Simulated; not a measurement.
Data:

Na2Se (anti-fluorite)

```xyz
6
Lattice="0.0000 6.6442 6.6442 3.3221 0.0000 3.3221 3.3221 3.3221 0.0000" Properties=species:S:1:pos:R:3 pbc="T T T"
Na     1.6611     1.6611     1.6611
Na     1.6611     4.9832     4.9832
Na     4.9832     4.9832     4.9832
Na     4.9832     8.3053     8.3053
Se     0.0000     0.0000     0.0000
Se     3.3221     3.3221     6.6442
```

A phonon eigenvector at L = (0.5, 0.0, 0.0) is frozen into this cell: atom i moves by Q times the vector below, so Q is the largest atomic displacement, in Å. The cell is held. (q is in reciprocal vectors of the primitive cell; the cell shown is doubled to hold the pattern.)

| atom | x | y | z |
|---|---|---|---|
| Na1 | 0.577 | -0.577 | -0.577 |
| Na2 | -0.577 | 0.577 | 0.577 |
| Na3 | 0.577 | -0.577 | -0.577 |
| Na4 | -0.577 | 0.577 | 0.577 |

Atoms not listed stay in place.

These are LDA (plane waves to 420 eV, PAW, scalar-relativistic) values and carry that method's errors. k mesh 9×9×9 (Γ-centred), Fermi-Dirac smearing 0.05 eV. Energies are smeared free energies. Na2Se was relaxed with its symmetry unable to fall. The zero of ΔE is the undisplaced structure.

The scan covers Q from -0.280 to 0.280 Å in 13 points.

**Question.** Which space group does the distorted structure have?

**Answer.** R-3m (No. 166), lowered from Fm-3m.

**Question.** Is this a single well or a double well?

**Answer.** A single well with its minimum at or next to zero displacement.

**Question.** What is the energy change at Q = 0.280 Å?

**Answer.** 513 meV/cell.

**Question.** What harmonic wavenumber does the curvature at Q = 0 give?

**Answer.** 195 cm⁻¹.

(For displaced atoms, the force is minus the slope of the energy, and its curvature is a force constant, which sets phonon frequencies.)
